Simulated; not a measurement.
# AuCu3-type BaHg₃

Method: PBE, scalar-relativistic; no spin polarisation; PAW, 420 eV, 8×8×8 k-mesh, Gaussian smearing of 0.05 eV; PAW files: the program's generated set soft_2.

```cif
data_structure
_symmetry_space_group_name_H-M 'Pm-3m'
_symmetry_Int_Tables_number 221
_cell_length_a 5.0629
_cell_length_b 5.0629
_cell_length_c 5.0629
_cell_angle_alpha 90.000
_cell_angle_beta 90.000
_cell_angle_gamma 90.000
_cell_volume 129.78
loop_
_atom_site_label
_atom_site_type_symbol
_atom_site_symmetry_multiplicity
_atom_site_Wyckoff_symbol
_atom_site_fract_x
_atom_site_fract_y
_atom_site_fract_z
_atom_site_occupancy
Ba1 Ba 1 a 0.00000 0.00000 0.00000 1
Hg1 Hg 3 c 0.00000 0.50000 0.50000 1
```

The cell came from substitution into a structure type; no database entry of this phase was matched, which doesn't show that none exists.

The cell above was scaled in volume, its shape and atoms being fixed by the lattice's symmetry. Energies are counted from the cell above.

The cell is relaxed to zero pressure at this level.

| V (Å³/atom) | ΔE (meV/atom) | P (GPa) |
| --- | --- | --- |
| 30.66 | 7.9 | 1.5 |
| 31.15 | 4.1 | 1.0 |
| 31.79 | 1.0 | 0.5 |
| 32.44 | 0.0 | 0.0 |
| 33.09 | 0.8 | -0.4 |
| 33.74 | 3.3 | -0.8 |
| 34.71 | 9.6 | -1.3 |
| 35.69 | 18.7 | -1.7 |

(1) What do the points give for the equilibrium volume, the bulk modulus and its pressure derivative (third-order Birch–Murnaghan)?

Answer:

(1) V0 = 32.46 Å³/atom, B0 = 23 GPa, B0′ = 5.1.

B0·V0 = 22.6 GPa × 32.46 Å³ = 4.58 eV/atom sets the scale: near the minimum ΔE ≈ ½ B0 V0 x², with x = V/V0 − 1, and a pressure of 0.23 GPa squeezes the volume by about 1 %. At the ends of the curve: x = −5.6 % predicts 7.1 meV/atom and the run gives 7.9; x = +9.9 % predicts 22.6 meV/atom and the run gives 18.7. Compression costs more and expansion less than the parabola says, since the crystal stiffens as it shrinks; B0′ measures that.

For elements this heavy, spin–orbit coupling would shift levels and gaps; it isn't included here. The run is a metal.

Time and hardware: 8 of the runs behind this (PBE single point; inputs of 4 atoms) needed 4.2 to 31 s of wall time each (median 4.9 s), on 2 threads of Arm Neoverse V2. Launch command: `dft run input.yaml --threads 2 --pin off --max-ram 2662MiB --backend cpu --events-out ev --progress --plain --runs-dir out`. The hosts were shared, and the program was a development build.
